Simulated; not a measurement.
InGaP₂ in space group R3m (No. 160; In on 3a, Ga on 3a, P on 3a, P on 3a), PBE (plane waves, PAW). The conduction-band minimum lies at Γ, with 1 equivalent valley. Second derivatives d²E/dk² of the lowest band at one valley (eV·Å²), along Cartesian directions:

| direction | d²E/dk² |
|---|---|
| [100] | 133.5 |
| [010] | 133.5 |
| [001] | 92.17 |
| [110] | 133.5 |
| [101] | 112.9 |
| [011] | 112.9 |

Question: Find the principal effective masses, the density-of-states mass and the conductivity mass.

Answer: Off-diagonal terms follow from H_xy = H[110] − (H_xx + H_yy)/2, and m*/mₑ = 7.620 eV·Å² over each eigenvalue: 0.057, 0.057, 0.083. One valley's DOS mass (m₁m₂m₃)^(1/3) = 0.065, conductivity mass 3/(Σ 1/mᵢ) = 0.064 mₑ.

Question: What effective density of states Nc follows at 300 K for parabolic valleys?

Answer: Nc = 2.509e19 × 1 × (0.065)^(3/2) ≈ 4.2e17 cm⁻³.

The first step of the workflow began from a Materials Project structure, measured or hypothetical; the Crystallography Open Database copy checked does not list it. With In and Ga taken as one species the cell has the higher symmetry F-43m, so it may be an ordered model of a mixed-site phase. Whether it is the stable phase at ambient conditions was not checked. Symmetry was held in the PBE relaxation; of distortions, only those at the zone centre were tested. Spin–orbit coupling is left out wherever it is not named.

Potentials: the later of the program's two PAW sets.
